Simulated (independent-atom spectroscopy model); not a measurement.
**Angle-resolved photoemission from 5.9 nm LiNbO₃ on GaAs**

Simulated: angle-resolved photoelectron peak ratio of a uniform film on a substrate, with effective attenuation lengths from TPP-2M inelastic mean free paths (nominal band gaps) corrected for elastic scattering by the single-scattering albedo, Dirac-Hartree-Slater cross sections, magic-angle geometry in the dipole approximation. Angles are from the surface normal. Film LiNbO₃ (4.31 g/cm³) on GaAs (5.32 g/cm³), photon energy 9251.7 eV, peaks Nb 2p3/2 (film) and As 2s (substrate).

Attenuation lengths: 9.45 nm for the film peak in the film, 10.5 nm for the substrate peak in the film and 11.0 nm in the substrate.

The ratio is R = R∞·[1 − exp(−d/(L_f cos θ))]/exp(−d/(L_s cos θ)), with L_f and L_s the first two lengths and R∞ = 1.271 the ratio of the bulk signals, which holds the third.

```
emission angle (°)  film/substrate ratio
                 0                  1.04
                10                  1.06
                20                  1.12
                30                  1.25
                40                  1.48
                45                  1.65
                50                  1.90
                55                  2.25
```
